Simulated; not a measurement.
ZrO2:
```
CELL_PARAMETERS angstrom
      7.58006     0.00000     0.00000
      0.00000     3.39881     0.00000
      0.00000     0.00000     5.34906
ATOMIC_POSITIONS crystal
  Zr 0.83068 0.25000 0.14520
  Zr 0.16932 0.75000 0.85480
  Zr 0.66932 0.75000 0.64520
  Zr 0.33068 0.25000 0.35480
  O  0.11059 0.25000 0.10711
  O  0.88941 0.75000 0.89289
  O  0.38941 0.75000 0.60711
  O  0.61059 0.25000 0.39289
  O  0.35855 0.75000 0.12804
  O  0.64145 0.25000 0.87196
  O  0.14145 0.25000 0.62804
  O  0.85855 0.75000 0.37196
```

Relaxed with LDA.

### Question
Decompose the optical modes at the zone centre into irreducible representations, and say which are infrared and Raman allowed.

### Answer
Point group mmm: Γ_opt = 6Ag + 3Au + 3B1g + 5B1u + 6B2g + 2B2u + 3B3g + 5B3u. Infrared: B1u, B2u, B3u. Raman: Ag, B1g, B2g, B3g.

### Question
Assign frequencies (DFPT, LDA in a plane-wave PAW code; without the LO–TO term).

### Answer
Ag 98, B3g 124, Au 170, B1g 175, B2g 199, B3u 211, Ag 214, B1u 239, B2g 306, B2u 327, B3u 330, Ag 344, B1u 348, B2g 358, Au 362, B1g 398, B1u 402, B3g 407, B3u 430, Ag 433, Au 477, B3u 500, B1g 510, B2g 519, Ag 529, B2u 538, B3g 544, B1u 567, B2g 588, Ag 611, B1u 658, B3u 678, B2g 714 cm⁻¹.

Subscripts of B labels follow the axes of the standard setting.

Space group Pnma. The first step of the workflow began from a Materials Project structure, measured or hypothetical; the Crystallography Open Database copy checked does not list it. It is not the phase usual at ambient conditions (space group No. 14). Symmetry was held in the LDA relaxation; whether a distortion lowers the energy is not shown. The run is not spin-polarised.

Potentials: the later of the program's two PAW sets.
